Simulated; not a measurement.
WN (NiAs type, P6_3/mmc) at seven volumes, plane-wave PAW PBEsol, shape and atoms relaxed at each. One row is withheld.

| V (Å³/atom) | P (GPa) |
|---|---|
| 9.033 | 47.70 |
| 9.331 | 29.14 |
| 9.629 | ? |
| 9.927 | 0.01 |
| 10.224 | -11.35 |
| 10.522 | -20.98 |
| 10.820 | -29.14 |

Question: Fit the shown pressures and predict the withheld one.

Answer: P = (3/2)B₀(x^(7/2) − x^(5/2))[1 + (3/4)(B′ − 4)(x − 1)] with x = (V₀/V)^(2/3). Least squares on the six rows gives V₀ = 9.927 Å³/atom, B₀ = 410 GPa, B′ = 4.45. At V = 9.629, x = 1.0205 and P = 13.37 GPa. The run itself gave 13.39 GPa.

The start of the workflow was typed in or built on a structure type; neither database checked (COD, Materials Project) lists it. COD files the formula under space group No. 187, 225, so this cell is another polymorph or a model. Whether it is the stable phase at ambient conditions was not checked. Symmetry was held in the PBEsol relaxation; of distortions, only those at the zone centre were tested. The workflow began spin-polarised and lost its moments. Spin–orbit coupling is left out wherever it is not named.

Potentials: the earlier of the program's two PAW sets. The files were generated under PBE; for other functionals the program regenerates the frozen cores, and for LDA and PBEsol the local potential too.
